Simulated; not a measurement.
**Trial inputs on LiB2C2**

The reference input for the program (plane-wave DFT with PAW):

```yaml
crystal:
  lattice:
    - [2.7146442891, 0.0, 0.0]
    - [-1.3573221445, 2.3509509166, 0.0]
    - [0.0, 0.0, 7.118053]
  atoms:
    - { symbol: Li, position: [0.0, 0.0, 0.5] }
    - { symbol: B, position: [0.33333333, 0.66666667, 0.749813] }
    - { symbol: B, position: [0.66666667, 0.33333333, 0.250187] }
    - { symbol: C, position: [0.33333333, 0.66666667, 0.258219] }
    - { symbol: C, position: [0.66666667, 0.33333333, 0.741781] }
basis:
  ecutwfc: 420
kpoints:
  mp_grid: { grid: [6, 6, 2] }
hamiltonian:
  xc: pbe
scf:
  occupations: { method: gaussian, width: 0.1 }
output:
  forces: true
  stress: true
  eigenvalues: true
```

Command:

```bash
dft run input.yaml --threads 1 --pin off --max-ram 1331MiB --backend cpu --events-out ev --progress --plain --runs-dir out
```

The run converges in 6 SCF iterations on 14 irreducible k-points: pressure 0.11 GPa, largest force 0.046 eV/Å, no gap.

These settings were drawn at random to show what each does; none of the numbers is a converged property of the crystal. Each trial's input is given as a difference from the reference's; energies are extrapolated to zero smearing where there is one, and pressure is positive in compression.

Trial 1:

```diff
-basis:
-  ecutwfc: 420
+basis: {}
 kpoints:
-  mp_grid: { grid: [6, 6, 2] }
+  mp_grid: { grid: [3, 3, 1] }
 scf:
-  occupations: { method: gaussian, width: 0.1 }
+  occupations: { method: fixed, width: 0.1 }
+  n_extra_bands: 2
+  mixing: { beta: 0.068 }
+  max_iter: 95
```

The program refuses the input:

```text
Error: inconsistent input (scf.occupations.method, magnetization): a σ = 0 step fill (method: fixed, or a smearing width below the step floor) cannot realise an odd electron count (17) without a locked total moment — the per-k integer fill puts the same N_el/2 bands in each spin channel …
```

Next try, with these keys changed back:

```diff
 scf:
-  occupations: { method: fixed, width: 0.1 }
+  occupations: { method: gaussian, width: 0.1 }
```

The run converges in 10 SCF iterations on 3 irreducible k-points: energy 65.0 meV per atom above the reference, pressure -2.63 GPa, largest force 0.245 eV/Å, no gap.

Trial 2:

```diff
 crystal:
   lattice:
-    - [2.7146442891, 0.0, 0.0]
-    - [-1.3573221445, 2.3509509166, 0.0]
-    - [0.0, 0.0, 7.118053]
+    - [2.6296678172, 0.0, 0.0]
+    - [-1.3148339086, 2.2773591332, 0.0]
+    - [0.0, 0.0, 6.8952366873]
 basis:
-  ecutwfc: 420
+  ecutwfc: 560
 kpoints:
-  mp_grid: { grid: [6, 6, 2] }
+  mp_grid: { grid: [6, 6, 2], shift: [0.25, 0.25, 0.25] }
 scf:
+  max_iter: 85
+relax:
+  adjacent_minimum: "off"
+  f_tol: tight
```

The program refuses the input:

```text
Error: YAML parse error: error: line 27 column 10: expected `<number> [<unit>]`, got `tight`
```

Next try, with these keys changed back:

```diff
-relax:
-  adjacent_minimum: "off"
-  f_tol: tight
```

The run converges in 6 SCF iterations on 72 irreducible k-points: energy 45.6 meV per atom above the reference, pressure 18.19 GPa, largest force 0.290 eV/Å, no gap. It warns that the mesh lowers the symmetry.

Trial 3:

```diff
 hamiltonian:
-  xc: pbe
+  xc: pw92
```

The run converges in 7 SCF iterations on 14 irreducible k-points: pressure -6.29 GPa, largest force 0.074 eV/Å, no gap.

Trial 4:

```diff
 basis:
-  ecutwfc: 420
+  ecutwfc: 310
+  precision: f64
 scf:
+  mixing:
+    algorithm: broyden
+    beta: 0.084
+    ndim: 6
+    preconditioner: local_kerker
+  initial_density: { chi_scale: 0, normalization: atom }
+  max_iter: 76
```

The run converges in 13 SCF iterations on 14 irreducible k-points: energy 49.7 meV per atom above the reference, pressure -0.02 GPa, largest force 0.050 eV/Å, no gap. It warns that the cutoff lies under the recommended one, 420 eV for these potentials.

Trial 5 (origin moved):

```diff
 crystal:
   atoms:
-    - { symbol: Li, position: [0.0, 0.0, 0.5] }
-    - { symbol: B, position: [0.33333333, 0.66666667, 0.749813] }
-    - { symbol: B, position: [0.66666667, 0.33333333, 0.250187] }
-    - { symbol: C, position: [0.33333333, 0.66666667, 0.258219] }
-    - { symbol: C, position: [0.66666667, 0.33333333, 0.741781] }
+    - { symbol: Li, position: [0.588, 0.725, 0.934] }
+    - { symbol: B, position: [0.9213333333, 1.3916666667, 1.183813], spin: 5.0 }
+    - { symbol: B, position: [1.2546666667, 1.0583333333, 0.684187] }
+    - { symbol: C, position: [0.9213333333, 1.3916666667, 0.692219] }
+    - { symbol: C, position: [1.2546666667, 1.0583333333, 1.175781] }
 kpoints:
-  mp_grid: { grid: [6, 6, 2] }
+  mp_grid: { kspacing: 0.68 }
+  band_path: { path: [[0, 0, 0], [0.5, 0, 0], [0.5, 0.5, 0.5]], npoints: 4 }
 hamiltonian:
-  xc: pbe
+  xc: pbesol
+  dispersion: none
 scf:
-  occupations: { method: gaussian, width: 0.1 }
+  occupations: { method: gaussian }
+  lower_state_search: "off"
+  max_iter: 300
 output:
+  populations: true
+magnetization:
+  spin_polarized: true
+  magnetic_field: 10
```

The run converges in 26 SCF iterations on 8 irreducible k-points: pressure -4.24 GPa, largest force 0.208 eV/Å, no gap, cell moment 0.00 μB (in the typed magnetic field). It warns that the starting moments were lost.

Trial 6:

```diff
 kpoints:
-  mp_grid: { grid: [6, 6, 2] }
+  mp_grid: { kspacing: 0.79 }
```

The run converges in 6 SCF iterations on 8 irreducible k-points: energy 3.83 meV per atom below the reference, pressure -2.05 GPa, largest force 0.207 eV/Å, no gap.

Trial 7:

```diff
 basis:
-  ecutwfc: 420
+  ecutwfc: "20 Ha"
 output:
-  forces: true
+  forces: false
```

The run converges in 6 SCF iterations on 14 irreducible k-points: energy 1.77 meV per atom below the reference, pressure 0.11 GPa, no gap.

Trial 8:

```diff
 basis:
-  ecutwfc: 420
+  ecutwfc: 380
+  ecutrho_ratio: 2
+  precision: f64
 hamiltonian:
+  dispersion: none
 scf:
+  n_extra_bands: 2
+  max_iter: 88
```

The run converges in 6 SCF iterations on 14 irreducible k-points: pressure 0.20 GPa, largest force 0.046 eV/Å, no gap. It warns that the cutoff lies under the recommended one, 420 eV for these potentials.

Run times: 9 of the runs behind this (inputs of 5 atoms) took 2 to 10 s of wall time each (median 3.1 s), on one thread (processor not recorded). For example: PBE single point (7 runs), 2 to 8.4 s each; PBEsol single point, 10 s. Each time covers all that its run computed. The program was a development build.
